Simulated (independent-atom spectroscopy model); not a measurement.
**X-ray reflectivity of LiF / NiO / Si**

Simulated: specular X-ray reflectivity by Parratt recursion with Névot-Croce roughness and Henke factors; no beam divergence or background; θ is the grazing angle of incidence, not 2θ. Photon energy 6930.3 eV; layers from the top.

```csv
layer,density (g/cm³),thickness (nm),roughness of its top (nm)
LiF,2.31,12.5,0.8
NiO,6,27.2,0.47
Si,2.33,substrate,0.25
```

```csv
θ (°),log₁₀ R
0.08,0.00
0.11,0.00
0.14,0.00
0.17,0.00
0.2,-0.01
0.23,-0.01
0.26,-0.01
0.29,-0.02
0.32,-0.04
0.35,-0.07
0.38,-0.12
0.41,-0.30
0.44,-1.60
0.47,-0.81
0.5,-0.96
0.53,-1.94
0.56,-1.89
0.59,-1.57
0.62,-1.78
0.65,-2.27
0.68,-2.93
0.71,-3.42
0.74,-2.36
0.77,-2.06
0.8,-2.15
0.83,-2.72
0.86,-3.32
0.89,-2.54
0.92,-2.38
0.95,-2.60
0.98,-3.24
1.01,-4.50
1.04,-3.62
1.07,-3.27
1.1,-3.05
1.13,-2.98
1.16,-3.19
1.19,-4.05
1.22,-3.92
1.25,-3.21
1.28,-3.06
1.31,-3.26
1.34,-3.88
1.37,-5.61
1.4,-3.99
1.43,-3.69
1.46,-3.62
1.49,-3.67
1.52,-3.90
1.55,-4.67
1.58,-4.81
1.61,-3.90
1.64,-3.66
1.67,-3.74
1.7,-4.18
1.73,-5.67
1.76,-4.62
1.79,-4.14
1.82,-4.05
1.85,-4.14
```

The reflectivity stays below one half from 0.44° on. Away from its ends the grid shows 9 minima deeper than 0.02 in log₁₀ R, and log₁₀ R is -4.1 at 1.85°.
